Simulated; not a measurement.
**ZnS: a jump of P**

Method: DFT PBE, scalar-relativistic, plane waves, PAW. Run with 420 eV cutoff, 2×2×2 k-mesh, Gaussian smearing of 0.02 eV, no spin polarisation.

In a supercell of 16 host sites, P trades places with a neighbouring S vacancy, moving 3.85 Å between the relaxed ends. Climbing-image nudged elastic band at fixed cell with images 0 (start) to 6 (end), the path measured over all atoms, converged to 0.05 eV/Å; the order of the saddle wasn't checked, and the small cell leaves errors of about a tenth of an eV.

A cell with an odd number of electrons and no spin polarisation is a metal by construction and may be lower with spin.

Command:

```bash
dft run input.yaml --threads 4 --pin off --max-ram 8192MiB --backend cpu --events-out ev --progress --plain --runs-dir out
```

Input:

```yaml
crystal:
  lattice:
    - [0.0, 5.4423087442, -5.4423087442]
    - [5.4423087442, 5.4423087442, 0.0]
    - [5.4423087442, 0.0, -5.4423087442]
  atoms:
    - { symbol: Zn, position: [0.5042733761, 0.4942354285, 0.007255767] }
    - { symbol: Zn, position: [0.5079363954, 0.01060925, -0.0291548955] }
    - { symbol: Zn, position: [1.0016512916, 0.4925473873, 0.0016512916] }
    - { symbol: Zn, position: [1.0016512916, 0.0041500295, 0.0016512916] }
    - { symbol: Zn, position: [0.5038371874, 0.4688068843, 0.5038371874] }
    - { symbol: Zn, position: [0.5038371874, 0.0235187408, 0.5038371874] }
    - { symbol: Zn, position: [1.007255767, 0.4942354285, 0.5042733761] }
    - { symbol: Zn, position: [0.9708451045, 0.01060925, 0.5079363954] }
    - { symbol: P, position: [0.3677923576, 0.3822076424, 0.3677923576] }
    - { symbol: S, position: [0.8744308334, 0.3776032292, 0.3764259312] }
    - { symbol: S, position: [0.8744308334, 0.8715400062, 0.3764259312] }
    - { symbol: S, position: [0.3764259312, 0.3776032292, 0.8744308334] }
    - { symbol: S, position: [0.3764259312, 0.8715400062, 0.8744308334] }
    - { symbol: S, position: [0.8758112816, 0.3741887184, 0.8758112816] }
    - { symbol: S, position: [0.8783952305, 0.8716047695, 0.8783952305] }
basis:
  ecutwfc: 420
  xc_grid: 2
kpoints:
  mp_grid: { grid: [2, 2, 2], shift: [0.0, 0.0, 0.0] }
hamiltonian:
  xc: pbe
scf:
  occupations: { method: gaussian, width: 0.02 }
output:
  forces: true
neb:
  images: 5
  f_tol: 0.05
  max_iterations: 70
  order_check: false
  final_atoms:
    - { symbol: Zn, position: [0.5079666017, 0.5106721205, -0.0293108426] }
    - { symbol: Zn, position: [0.5042884774, -0.0058120972, 0.0073357169] }
    - { symbol: Zn, position: [1.0016511263, 0.5041455625, 0.0016511263] }
    - { symbol: Zn, position: [1.0016511263, -0.0074478151, 0.0016511263] }
    - { symbol: Zn, position: [0.503782952, 0.523313675, 0.503782952] }
    - { symbol: Zn, position: [0.503782952, -0.0308795791, 0.503782952] }
    - { symbol: Zn, position: [0.9706891574, 0.5106721205, 0.5079666017] }
    - { symbol: Zn, position: [1.0073357169, -0.0058120972, 0.5042884774] }
    - { symbol: P, position: [0.3678974436, -0.1178974436, 0.3678974436] }
    - { symbol: S, position: [0.8744376704, 0.3715204842, 0.3764363451] }
    - { symbol: S, position: [0.8744376704, 0.8776055003, 0.3764363451] }
    - { symbol: S, position: [0.3764363451, 0.3715204842, 0.8744376704] }
    - { symbol: S, position: [0.3764363451, 0.8776055003, 0.8744376704] }
    - { symbol: S, position: [0.8783847186, 0.3716152814, 0.8783847186] }
    - { symbol: S, position: [0.8758216967, 0.8741783033, 0.8758216967] }
```

Course of the band:

```
iteration largest band force (eV/Å) climbing image energies over image 0 (eV)
        1                     41.638            none  0.000 1.889 7.507 11.582 7.502 1.888 0.000
        2                     11.261            none   0.000 0.557 2.111 3.202 2.110 0.557 0.000
        3                      6.491            none   0.000 0.190 1.270 1.645 1.270 0.190 0.000
        4                      2.485            none   0.000 0.154 0.931 0.982 0.930 0.153 0.000
        5                      1.461            none   0.000 0.159 0.781 0.790 0.781 0.159 0.000
        6                      0.912            none   0.000 0.159 0.700 0.716 0.699 0.158 0.000
        7                      0.216               2   0.000 0.148 0.663 0.653 0.662 0.147 0.000
        8                      0.328               2   0.000 0.191 0.681 0.649 0.595 0.168 0.000
        9                      0.146               2   0.000 0.189 0.662 0.644 0.607 0.133 0.000
       10                      0.073               2   0.000 0.204 0.655 0.643 0.631 0.133 0.000
       11                      0.067               2   0.000 0.206 0.653 0.643 0.629 0.132 0.000
       12                      0.055               2   0.000 0.212 0.654 0.643 0.618 0.132 0.000
       13                      0.101               2   0.000 0.222 0.657 0.643 0.605 0.130 0.000
       14                      0.066               2   0.000 0.223 0.657 0.643 0.598 0.128 0.000
       15                      0.043               2   0.000 0.225 0.657 0.644 0.588 0.124 0.000
```

Final band:

| image | path (Å) | E − E(0) (eV) | P x (Å) | P y (Å) | P z (Å) | force on P (eV/Å) |
| --- | --- | --- | --- | --- | --- | --- |
| 0 | 0.00 | 0.000 | 4.082 | 4.082 | -4.003 | 0.01 |
| 1 | 1.24 | 0.225 | 3.597 | 3.597 | -3.939 | 0.38 |
| 2 | 2.49 | 0.657 | 2.828 | 2.828 | -3.732 | 0.05 |
| 3 | 3.43 | 0.644 | 2.707 | 2.707 | -3.737 | 0.01 |
| 4 | 4.37 | 0.588 | 2.220 | 2.220 | -3.853 | 0.44 |
| 5 | 5.32 | 0.124 | 1.720 | 1.721 | -3.955 | 0.22 |
| 6 | 6.26 | 0.000 | 1.361 | 1.361 | -4.004 | 0.01 |

Barrier 0.66 eV. 

Time and hardware: a run of the PBE path search behind this (15 atoms in its input) took 6.1 min of wall time on 4 threads of AMD EPYC 7B13 (Zen 3), with a peak memory of 1.9 GiB. The machine was shared, and the program was a development build.
